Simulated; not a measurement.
The relaxed structure here is a generated cell of CoSi2: the first start was made by a random draw of sites in a space group, and the end was not matched to a known phase here, so it may be hypothetical. Known forms of CoSi2 include space group No. 225.

One stationary structure of CoSi$_{2}$. Space group Pmma (No. 51). Method: r2SCAN (plane waves to 500 eV, PAW, scalar-relativistic).

Space group Pmma (No. 51); a = 4.820 Å, b = 2.545 Å, c = 7.595 Å, α = β = γ = 90.00°

| atom | site | symmetry | x | y | z |
|---|---|---|---|---|---|
| Co | 2a | .2/m. | 0.0000 | 0.0000 | 0.0000 |
| Si | 2f | mm2 | 0.2500 | 0.5000 | 0.2056 |
| Si | 2d | .2/m. | 0.5000 | 0.5000 | 0.5000 |

| Property | Value |
|---|---|
| Volume per atom | 15.53 Å³ |
| Density | 4.10 g/cm³ |
| Band gap | zero (metallic) |
| Density of states at the Fermi level | about 0.43 states/eV/atom (0.05 eV Fermi–Dirac broadening, 10×18×6 k-mesh) |
| Magnetic moment | net 0.51 μB/atom, ferromagnetic |
| Shortest distances | Co–Si 2.35 Å; Co–Co 2.41 Å; Si–Si 2.41 Å |
| k-mesh | 10×18×6 |

Spin state reached: ferromagnetic (net 0.51 μB/atom), from parallel starting moments; other spin orders were not run from this start. r2SCAN tends to overstate moments in metals.

The run could not lose the symmetry of its start, so the end can be a saddle point.
